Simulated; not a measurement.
The cell whose phonons are given is a generated cell of Be: the first start was made by placing the elements on the sites of a structure type, and the end was not matched to a known phase here, so it may be hypothetical. Known forms of Be include space group No. 194.

Phonons of a relaxed structure of Be by density-functional perturbation theory (low response-accuracy setting, no LO–TO term) at Γ and zone-boundary points with q components 0 or ½ of the primitive reciprocal vectors. All values below come from r2SCAN (plane waves to 500 eV, PAW, scalar-relativistic). Γ-centred k-mesh 26×26×26, Fermi–Dirac smearing 0.05 eV. The values are rounded to 5 cm⁻¹; in metals and narrow-gap cells they move by 10 % and more with mesh and smearing.

```yaml
crystal:
  lattice:
    - [-1.24981, 1.24981, 1.24981]
    - [1.24981, -1.24981, 1.24981]
    - [1.24981, 1.24981, -1.24981]
  atoms:
    - { symbol: Be, position: [0.00000, 0.00000, 0.00000] }
```

Space group Im-3m (No. 229), bcc (W type).

```
q            wavenumbers (cm⁻¹; i marks imaginary)
-----------  -------------------------------------
Γ                                           0 (×3)
N (½, 0, 0)                          65i, 615, 685
H (½, ½, ½)                               680 (×3)
```

Task: What do these wavenumbers say about the structure?

Result: It is dynamically unstable: imaginary modes at N (½, 0, 0) (65i cm⁻¹).

Task: The atoms are displaced along the most unstable mode at N (½, 0, 0) (largest move 0.15 Å) and cell and atoms are relaxed. What results?

Result: The pattern moves Be by 1.00 (largest amplitude of each element, relative to the largest of all) and lowers the symmetry to Cmcm (No. 63) in a cell of 2 atoms. On relaxation it does not go back: it reaches P6₃/mmc (No. 194), hcp (Mg type), 0.10 eV/atom below the parent; volume +1.2 %.

Be is modelled in the hexagonal space group P6₃/mmc (No. 194), the hcp (Mg type) structure, Pearson symbol hP2. Cell: a = 2.263 Å, b = 2.263 Å, c = 3.563 Å, α = 90.00°, β = 90.00°, γ = 120.00°. Be on 2c sees 12 Be at 2.209–2.263 Å (anticuboctahedral). (Neighbours: up to the widest gap in distance over summed covalent radii, below 1.35, at either atom.)

No spin polarisation in the result.
